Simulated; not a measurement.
# CdPt: distorted cells

Computed with DFT PBEsol, scalar-relativistic, plane waves, PAW.

Cutoff 420 eV; k points 12×12×10 on the computed 2-atom cell (Γ-centred); Gaussian smearing, width 0.10 eV; no spin polarisation.

Reference cell:

```yaml
crystal:
  lattice:
    - [2.98546, 0.00000, 0.00000]
    - [0.00000, 2.98546, 0.00000]
    - [0.00000, 0.00000, 3.84605]
  atoms:
    - { symbol: Cd, position: [0.00000, 0.00000, 0.00000] }
    - { symbol: Pt, position: [0.50000, 0.50000, 0.50000] }
```

Each variant moves atoms of this cell by the vectors given, if any (Å), and then applies a symmetric strain (tensor components, Cartesian axes). The reference cell isn't relaxed at this level. Energies are per atom at zero smearing, counted from the lowest variant. Pressure is positive in compression.

1. no strain; moves: Pt2 (0.000, 0.000, 0.090)
2. strain (xx yy zz yz xz xy, %) -2.02 -2.02 0.98 0.00 0.00 0.00; moves: Cd1 (0.000, 0.000, -0.030); Pt2 (0.000, 0.000, 0.030)
3. no strain; moves: Cd1 (0.022, 0.025, -0.030)
4. strain (xx yy zz yz xz xy, %) -0.71 -0.71 1.32 0.00 0.00 -2.00; moves: Cd1 (-0.021, -0.021, 0.000); Pt2 (0.021, 0.021, 0.000)

| result | ΔE (meV/atom) | P (GPa) | largest force (eV/Å) |
| --- | --- | --- | --- |
| A | 0.0 | 0.47 | 0.48 |
| B | 2.3 | -4.56 | 0.25 |
| C | 13.6 | -4.02 | 0.62 |
| D | 6.0 | -4.24 | 0.25 |

Which variant gave which result?

A is 2, B is 3, C is 1, D is 4.

Spin–orbit coupling is left out, which can shift energies with elements as heavy as these.

Time and hardware: 4 timed runs behind this (PBEsol single point; inputs of 2 atoms) needed 22 to 83 s of wall time each, on one thread (processor not recorded). Launch command: `dft run input.yaml --threads 1 --pin off --max-ram 1331MiB --backend cpu --events-out ev --progress --plain --runs-dir out`. The program was a development build.
